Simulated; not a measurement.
Na3SbSe4 in space group I-43m (No. 217; Na on 6b, Sb on 2a, Se on 8c) at seven volumes, DFT-LDA with PAW potentials, atoms relaxed in a fixed cubic cell at each. One row is withheld.

```json
[
 {"V (Å³/atom)": "21.861", "P (GPa)": "3.19", "gap on the k-mesh (eV)": "0.63"},
 {"V (Å³/atom)": "22.582", "P (GPa)": "1.92", "gap on the k-mesh (eV)": "0.67"},
 {"V (Å³/atom)": "23.302", "P (GPa)": "0.87", "gap on the k-mesh (eV)": "0.71"},
 {"V (Å³/atom)": "24.023", "P (GPa)": "0.00", "gap on the k-mesh (eV)": "0.76"},
 {"V (Å³/atom)": "24.744", "P (GPa)": "?", "gap on the k-mesh (eV)": "?"},
 {"V (Å³/atom)": "25.464", "P (GPa)": "-1.32", "gap on the k-mesh (eV)": "0.85"},
 {"V (Å³/atom)": "26.185", "P (GPa)": "-1.84", "gap on the k-mesh (eV)": "0.90"}
]
```

**Question.** Fit the shown pressures and predict the withheld one.

**Answer.** P = (3/2)B₀(x^(7/2) − x^(5/2))[1 + (3/4)(B′ − 4)(x − 1)] with x = (V₀/V)^(2/3). Least squares on the six rows gives V₀ = 24.023 Å³/atom, B₀ = 26.5 GPa, B′ = 5.14. At V = 24.744, x = 0.9805 and P = -0.73 GPa. The run itself gave -0.72 GPa.

**Question.** Do the same for the gap.

**Answer.** A parabola in y = ln(V/V₀) gives E_g = 0.76 + (1.5)y + (2)y² eV; at y = 0.0296 that is 0.81 eV, as the run gave.

The workflow started from a Materials Project entry (that database holds measured and hypothetical structures alike); the Crystallography Open Database files this formula in space group No. 217, but the cells were not matched. Whether it is the stable phase at ambient conditions was not checked. The LDA relaxation kept the symmetry of its start; of distortions, only those at the zone centre were tested. Spin–orbit coupling is left out wherever it is not named.

Potentials: the later of the program's two PAW sets.
